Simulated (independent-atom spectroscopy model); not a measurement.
## X-ray reflectivity of La / GaP / Si

Model calculation of the specular X-ray reflectivity by Parratt recursion with Névot-Croce roughness and Henke factors; no beam divergence or background; θ is the grazing angle of incidence, not 2θ. Photon energy 10000 eV; layers from the top.

| layer | density (g/cm³) | thickness (nm) | roughness of its top (nm) |
| --- | --- | --- | --- |
| La | 5.72 | 11.8 | 0.78 |
| GaP | 3.75 | 1.99 | 0.66 |
| Si | 2.33 | substrate | 0.46 |

| θ (°) | log₁₀ R |
| --- | --- |
| 0.1 | -0.05 |
| 0.15 | -0.08 |
| 0.2 | -0.18 |
| 0.25 | -0.40 |
| 0.3 | -0.85 |
| 0.35 | -1.66 |
| 0.4 | -2.21 |
| 0.45 | -2.08 |
| 0.5 | -2.20 |
| 0.55 | -2.56 |
| 0.6 | -3.04 |
| 0.65 | -3.29 |
| 0.7 | -3.29 |
| 0.75 | -3.38 |
| 0.8 | -3.55 |
| 0.85 | -3.77 |
| 0.9 | -4.01 |
| 0.95 | -4.31 |
| 1 | -4.58 |
| 1.05 | -4.56 |
| 1.1 | -4.48 |
| 1.15 | -4.56 |
| 1.2 | -4.89 |
| 1.25 | -5.69 |
| 1.3 | -5.93 |
| 1.35 | -5.30 |
| 1.4 | -5.18 |
| 1.45 | -5.38 |
| 1.5 | -5.94 |
| 1.55 | -7.30 |
| 1.6 | -6.22 |
| 1.65 | -5.92 |
| 1.7 | -6.00 |
| 1.75 | -6.36 |
| 1.8 | -7.05 |
| 1.85 | -7.08 |
| 1.9 | -6.76 |
| 1.95 | -6.76 |
| 2 | -7.03 |
| 2.05 | -7.53 |
| 2.1 | -7.82 |
| 2.15 | -7.63 |
| 2.2 | -7.62 |
| 2.25 | -7.84 |
| 2.3 | -8.24 |
| 2.35 | -8.48 |
| 2.4 | -8.39 |
| 2.45 | -8.40 |
| 2.5 | -8.57 |
| 2.55 | -8.81 |

The reflectivity stays below one half from 0.25° on. Away from its ends the grid shows 7 minima deeper than 0.02 in log₁₀ R, and log₁₀ R is -8.8 at 2.55°.
